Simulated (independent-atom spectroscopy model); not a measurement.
**X-ray reflectivity of In / NiO / Al₂O₃**

Model calculation of the specular X-ray reflectivity by Parratt recursion with Névot-Croce roughness and Henke factors; no beam divergence or background; θ is the grazing angle of incidence, not 2θ. Photon energy 8047.8 eV; layers from the top.

```
layer  density (g/cm³)  thickness (nm)  roughness of its top (nm)
   In             6.89            3.72                        0.4
  NiO              6.2            6.17                       0.27
Al₂O₃             3.95       substrate                        0.3
```

| θ (°) | log₁₀ R |
| --- | --- |
| 0.1 | -0.02 |
| 0.15 | -0.04 |
| 0.2 | -0.05 |
| 0.25 | -0.07 |
| 0.3 | -0.22 |
| 0.35 | -0.49 |
| 0.4 | -0.82 |
| 0.45 | -1.25 |
| 0.5 | -1.75 |
| 0.55 | -2.09 |
| 0.6 | -2.11 |
| 0.65 | -2.06 |
| 0.7 | -2.09 |
| 0.75 | -2.19 |
| 0.8 | -2.37 |
| 0.85 | -2.62 |
| 0.9 | -2.91 |
| 0.95 | -3.16 |
| 1 | -3.22 |
| 1.05 | -3.18 |
| 1.1 | -3.15 |
| 1.15 | -3.20 |
| 1.2 | -3.32 |
| 1.25 | -3.53 |
| 1.3 | -3.83 |
| 1.35 | -4.17 |
| 1.4 | -4.28 |
| 1.45 | -4.12 |
| 1.5 | -3.97 |
| 1.55 | -3.92 |
| 1.6 | -3.95 |
| 1.65 | -4.07 |
| 1.7 | -4.27 |
| 1.75 | -4.51 |
| 1.8 | -4.69 |
| 1.85 | -4.66 |
| 1.9 | -4.53 |
| 1.95 | -4.44 |
| 2 | -4.42 |
| 2.05 | -4.48 |

The reflectivity stays below one half from 0.35° on. Away from its ends the grid shows 4 minima deeper than 0.02 in log₁₀ R, and log₁₀ R is -4.5 at 2.05°.
